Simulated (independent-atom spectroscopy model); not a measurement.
SrI₂: neutron scattering length density

Material: SrI₂, density 4.46 g/cm³ (from a cell in the Crystallography Open Database). Calculated from tabulated bound coherent scattering lengths (real part) and cross sections, with absorption scaled as 1/v; nuclear scattering only.

Input settings:

```yaml
task: "neutron"
elements: ["Sr", "I"]
counts: [1, 2]
density: 4.46   # g/cm^3
wavelength: 2.5   # A
hydrogen: "none present"
```

Wavelength 2.5 Å.

- Scattering length density: 1.38 × 10⁻⁶ Å⁻²
- Critical q: 0.00834 Å⁻¹
- Absorption coefficient: 0.149 cm⁻¹
- Incoherent coefficient: 0.00535 cm⁻¹
- N × coherent cross section (no crystal structure): 0.104 cm⁻¹
- 1/e length, absorption and incoherent: 65.0 mm
- X-ray scattering length density at Cu Kα (rₑNΣf₁, Henke): 31.8 × 10⁻⁶ Å⁻²
